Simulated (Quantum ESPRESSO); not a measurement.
```yaml
crystal:
  lattice:
    - [3.12793, 0.00000, 0.00000]
    - [-1.26002, 5.35483, 0.00000]
    - [-1.29856, -0.91227, 5.27533]
  atoms:
    - { symbol: Li, position: [0.00095, 0.15220, 0.34618] }
    - { symbol: Li, position: [0.99905, 0.84780, 0.65382] }
    - { symbol: H, position: [0.64021, 0.48215, 0.24466] }
    - { symbol: H, position: [0.35979, 0.51785, 0.75534] }
    - { symbol: H, position: [0.35770, 0.25587, 0.01683] }
    - { symbol: H, position: [0.64230, 0.74413, 0.98317] }
    - { symbol: H, position: [0.18257, 0.76427, 0.26860] }
    - { symbol: H, position: [0.81743, 0.23573, 0.73140] }
    - { symbol: O, position: [0.49881, 0.29363, 0.20565] }
    - { symbol: O, position: [0.50119, 0.70637, 0.79435] }
    - { symbol: O, position: [0.89132, 0.78508, 0.28665] }
    - { symbol: O, position: [0.10868, 0.21492, 0.71335] }
```
The cell comes from the Materials Project (a computed structure). It is LiH3O2 in P-1; whether this form has been observed was not checked. Stability against distortions was not tested. Forces on the atoms reach 0.30 eV/Å at this level.

A lattice sum over point charges, one formal value an element (Li +1, H +1, O -2), with no Sternheimer factor, costs far less than a self-consistent run. Taken along the main axis of each site's self-consistent tensor, it gives:

| site | V along that axis, point charges (a.u.) |
|---|---|
| H1 (atoms 3, 4) | -0.645 |
| H2 (atoms 5, 6) | -0.645 |
| H3 (atoms 7, 8) | -0.657 |
| O2 (atoms 11, 12) | 0.264 |

### Question
How do the values of PBE PAW (JTH datasets; density from pw.x of a modified build of Quantum ESPRESSO, gradients reconstructed from it by a script) compare?

### Answer
| site | Vzz, PAW (a.u.) | PAW over point charges |
|---|---|---|
| H1 | 0.260 | -0.4 |
| H2 | 0.259 | -0.4 |
| H3 | 0.440 | -0.7 |
| O2 | 1.285 | 4.9 |
Along that axis the sign differs on H1, H2, H3.  Cores are frozen. Against all-electron runs on small test molecules, this scheme's |Vzz| missed by −3 to +1 % on H, −2 to +6 % on O.
